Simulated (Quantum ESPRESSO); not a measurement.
Field gradients of TeO3 from the PAW reconstruction of the field gradient on a scalar-relativistic PBE ground state (a modified build of Quantum ESPRESSO, JTH datasets). The input of pw.x:

```
&CONTROL
  calculation = 'scf'
  prefix = 'x'
  pseudo_dir = './pseudo'
  outdir = './out'
  tprnfor = .true.
/
&SYSTEM
  ibrav = 0
  nat = 8
  ntyp = 2
  ecutwfc = 45
  ecutrho = 180
  occupations = 'fixed'
  nbnd = 28
/
&ELECTRONS
  conv_thr = 1e-11
/
ATOMIC_SPECIES
Te 127.600 Te.GGA_PBE-JTH.UPF
O 15.999 O.GGA_PBE-JTH.UPF
CELL_PARAMETERS angstrom
    2.463935085185     1.422553584697     4.352557000000
   -2.463935085185     1.422553584697     4.352557000000
   -0.000000000000    -2.845107169395     4.352557000000
ATOMIC_POSITIONS crystal
Te     0.500000000000     0.500000000000     0.500000000000
Te    -0.000000000000     0.000000000000    -0.000000000000
O      0.386555000000     0.113445000000     0.750000000000
O      0.613445000000     0.886555000000     0.250000000000
O      0.750000000000     0.386555000000     0.113445000000
O      0.250000000000     0.613445000000     0.886555000000
O      0.113445000000     0.750000000000     0.386555000000
O      0.886555000000     0.250000000000     0.613445000000
K_POINTS automatic
6 6 6 0 0 0
```
The geometry is a computed Materials Project entry, not a measured one. It is TeO3 in R-3c; whether this form has been observed was not checked. Stability against distortions was not tested. Forces on the atoms reach 1.29 eV/Å at this level.

Vzz is the sum of three terms, each taken along its main axis: the smooth valence density, the ions (nucleus and frozen core) with the augmentation charges of all other spheres, and the all-electron minus smooth density in the atom's own sphere. The split hangs on the datasets.  Cores are frozen. Against all-electron runs on small test molecules, this scheme's |Vzz| missed by −2 to +6 % on O. Te had no test against all-electron runs. Spin–orbit coupling is left out, a limit on Te.

```json
[
 {"site": "Te (atoms 1, 2)", "smooth valence density": "0.007", "ions and other spheres": "-0.012", "own sphere": "[?]", "Vzz (a.u.)": "[?]"},
 {"site": "O (atoms 3, 4, 5, 6, 7, 8)", "smooth valence density": "-0.002", "ions and other spheres": "0.446", "own sphere": "[?]", "Vzz (a.u.)": "[?]"}
]
```

Q: Complete the blanks.

A: 
- Te (atoms 1, 2), own sphere: -0.186
- Te (atoms 1, 2), Vzz (a.u.): -0.190
- O (atoms 3, 4, 5, 6, 7, 8), own sphere: 1.321
- O (atoms 3, 4, 5, 6, 7, 8), Vzz (a.u.): 1.766
